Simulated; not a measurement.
W2CF2:
```yaml
crystal:
  lattice:
    - [2.85208, 0.00000, 0.00000]
    - [-1.42604, 2.46997, 0.00000]
    - [0.00000, 0.00000, 38.00000]
  atoms:
    - { symbol: F, position: [0.33333, 0.66667, 0.42199] }
    - { symbol: W, position: [0.66667, 0.33333, 0.46356] }
    - { symbol: C, position: [0.00000, 0.00000, 0.50000] }
    - { symbol: W, position: [0.33333, 0.66667, 0.53644] }
    - { symbol: F, position: [0.66667, 0.33333, 0.57801] }
```
Free-standing layer in the xy plane with vacuum along z and no interaction between images.

Relaxed with PBE. Special points in fractions of this cell's reciprocal vectors: Γ (0.000, 0.000, 0.000); M (0.500, 0.000, 0.000); K (0.333, 0.333, 0.000).

### Question
List the band energies nearest the Fermi level at these points for PBE with spin–orbit coupling in a plane-wave PAW code.

### Answer
In eV from the Fermi level; about four levels below and three above (degenerate sets whole), none deeper than 8.9 eV; points with the same levels are listed once.

```tsv
k	below	above
Γ	-1.69 -1.69 -1.13 -1.13	0.19 0.19 0.64 0.64
M	-3.80 -3.80 -1.51 -1.51	1.51 1.51 2.00 2.00
K	-0.44 -0.44 -0.17 -0.17	0.06 0.06 1.43 1.43
```

Space group P-3m1 (M2XT2 MXene (fcc sites)-type). The layer was typed in or built on a layer type; whether it exists free-standing was not checked. Symmetry was held in the PBE relaxation. In PBE without spin–orbit coupling this symmetric structure is dynamically unstable (imaginary phonons at Γ). The run is not spin-polarised. No Hubbard U is applied.

Potentials: the later of the program's two PAW sets.
